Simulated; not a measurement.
TiPbO$_{3}$ (cubic perovskite)

```xyz
5
Lattice="3.9664 0.0000 0.0000 0.0000 3.9664 0.0000 0.0000 0.0000 3.9664" Properties=species:S:1:pos:R:3 pbc="T T T"
Pb     0.0000     0.0000     0.0000
Ti     1.9832     1.9832     1.9832
O      0.0000     1.9832     1.9832
O      1.9832     1.9832     0.0000
O      1.9832     0.0000     1.9832
```

The relaxed cell is deformed in two ways at once: its volume V is scaled, and at that volume it is stretched along z (the c axis of the conventional cell) so that c/a changes. Fractional atomic positions are held.

Calculation: PBE (plane waves to 420 eV, PAW, scalar-relativistic). k mesh 8×8×8 (Γ-centred), Fermi-Dirac smearing 0.05 eV. Energies are smeared free energies. Spin-orbit coupling is left out, though Pb is heavy. This is a high-temperature form of TiPbO3. TiPbO3 is run without spin polarisation. TiPbO3 was relaxed with its symmetry unable to fall. The zero of ΔE is the relaxed starting cell.

| ΔE (eV/atom) | V/V₀ = 0.920 | V/V₀ = 0.947 | V/V₀ = 0.973 | V/V₀ = 1.000 | V/V₀ = 1.027 | V/V₀ = 1.053 | V/V₀ = 1.080 |
|---|---|---|---|---|---|---|---|
| (c/a)/(c/a)₀ = 0.880 | … | 0.1249 | 0.0991 | 0.0852 | … | 0.0866 | 0.0994 |
| (c/a)/(c/a)₀ = 0.920 | 0.0957 | 0.0623 | 0.0422 | 0.0334 | 0.0345 | 0.0441 | 0.0612 |
| (c/a)/(c/a)₀ = 0.960 | 0.0606 | 0.0305 | 0.0134 | 0.0075 | 0.0112 | 0.0233 | 0.0426 |
| (c/a)/(c/a)₀ = 1.000 | 0.0503 | 0.0212 | 0.0050 | 0.0000 | … | 0.0174 | 0.0374 |
| (c/a)/(c/a)₀ = 1.040 | 0.0591 | 0.0291 | 0.0121 | 0.0062 | 0.0101 | 0.0222 | 0.0416 |
| (c/a)/(c/a)₀ = 1.080 | … | 0.0510 | 0.0316 | 0.0234 | 0.0252 | 0.0353 | 0.0529 |
| (c/a)/(c/a)₀ = 1.120 | 0.1217 | 0.0850 | 0.0617 | 0.0500 | 0.0484 | 0.0556 | 0.0703 |

Problem. What belongs in the gaps?

Solution. 
- (c/a)/(c/a)₀ = 0.880, V/V₀ = 0.920: 0.1642
- (c/a)/(c/a)₀ = 0.880, V/V₀ = 1.027: 0.0815
- (c/a)/(c/a)₀ = 1.000, V/V₀ = 1.027: 0.0045
- (c/a)/(c/a)₀ = 1.080, V/V₀ = 0.920: 0.0836

(A scan under strain: stresses follow from slopes of the energy per volume, elastic moduli from its curvatures.)
